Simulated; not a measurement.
Ag₂F (anti-CdI2 type, P-3m1) is relaxed with PBE (plane waves, PAW). What lattice parameters of the conventional cell result?

a = 3.046 Å, c = 5.790 Å.

Give the free coordinates with the occupied sites.

In one choice of origin and axes:

```csv
atom,site,symmetry,x,y,z
F,1a,-3m.,0.0000,0.0000,0.0000
Ag,2d,3m.,0.6667,0.3333,0.3081
```

Is it a metal or does it have a gap at this level?

No gap at this level.

The workflow started from an entry of the Crystallography Open Database (COD). Whether it is the stable phase at ambient conditions was not checked. The PBE relaxation kept the symmetry of its start; its stability against distortions is not shown here. No spin polarisation was allowed. With an odd number of electrons in the cell and no spin polarisation, the count alone makes it a metal. Spin–orbit coupling is left out wherever it is not named.

Potentials: the later of the program's two PAW sets.
